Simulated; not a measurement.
# RaS in the zincblende structure: what the numbers say

Computed with an electronic-structure code (plane waves, PAW, 600 eV cutoff): r²SCAN, scalar-relativistic, no spin polarisation, 6×6×6 k-mesh, Gaussian smearing of 0.05 eV; PAW files: the program's generated set soft_2.

This is a trial structure: the heavier alkaline earths' oxides and chalcogenides take the rock-salt structure.

The relaxed structure (symmetry read at 0.01 Å). Symmetry: F-43m, No. 216, cubic system. The conventional cell has a = 7.244 Å, b = 7.244 Å, c = 7.244 Å, α = 90.00°, β = 90.00°, γ = 90.00°. Ra (site symmetry -43m) is surrounded by 4 S at 3.14 Å. S (site symmetry -43m) has 4 Ra at 3.14 Å as nearest neighbours. (Neighbours are counted to 15 % beyond the shortest distance.)

Results at this level of theory:

- Volume: 47.52 Å³/atom
- Band gap: 2.48 eV
- Smallest direct gap: 3.18 eV
- Bader charges: Ra 1.50; S -1.50 e
- Formation energy from the elements (0 K, uncorrected): -1.99 eV/atom
- Bulk modulus (Birch–Murnaghan): 27 GPa
- Pressure derivative B0′: 4.1
- Shear modulus (Hill): 3.2 GPa
- Young's modulus: 9.1 GPa
- Poisson's ratio: 0.44
- Elastically stable: barely (least eigenvalue 2.2 GPa), so the shear moduli are uncertain

Formal charges Ra²⁺, S²⁻ balance and leave closed shells on every ion, so a band insulator is expected, and the gap is 2.48 eV.

It is indirect: 2.48 eV, against 3.18 eV for the smallest direct gap. Within 0.6 eV of the edges the projected states are 97 % S 3p at the top of the valence band and 78 % Ra 7s at the bottom of the conduction band. Crossing the gap moves an electron from the anion's filled p shell to the metal's empty orbitals, as in polar semiconductors.

Question: How ionic is it?

Answer: Bader charges against formal ones: Ra +1.50 (+2), S −1.50 (−2). The cations give up 75 % of the formal charge; Bader charges stay under formal ones because the anions' density reaches into the cations' basins.

Question: How stiff is it, in energy terms?

Answer: B0·V0 = 26.5 GPa × 47.52 Å³ = 7.87 eV/atom sets the scale: near the minimum ΔE ≈ ½ B0 V0 x², with x = V/V0 − 1, and a pressure of 0.27 GPa squeezes the volume by about 1 %. At the ends of the curve: x = −4.0 % predicts 6.3 meV/atom and the run gives 6.7; x = +7.0 % predicts 19.3 meV/atom and the run gives 17.2. The lopsidedness is anharmonic: atoms resist being pushed together more than being pulled apart.

Question: Which Debye temperature follows from the elastic moduli?

Answer: K = 27 GPa and G = 3.2 GPa (Hill). With a density of 4.509 g/cm³ (mean mass 129.0 u, 47.52 Å³/atom), K = 26.54 and G = 3.16 GPa from the unrounded constants, v_l = √((K + 4G/3)/ρ) = 2610 m/s and v_t = √(G/ρ) = 840 m/s. The mean [(1/v_l³ + 2/v_t³)/3]^(−1/3) is 950 m/s, and θ_D = (ħ/k_B)(6π²/V)^(1/3) v_m ≈ 78 K, with V the volume an atom.

Kohn–Sham gaps of semilocal functionals lie under measured ones, often by a third or more. No spin–orbit coupling, a notable omission for heavy elements.

Wall times with 2 atoms in the input, where recorded: r2SCAN single point (6 runs), 4.6 to 29 s each; r2SCAN elastic-constant run, 87 s. They ran on 2 threads of Arm Neoverse V2. Launch command: `dft run input.yaml --threads 2 --pin off --max-ram 3072MiB --backend cpu --events-out ev --progress --plain --runs-dir out`. This isn't a like-for-like benchmark. The hosts were shared with other jobs. The program was a development build.
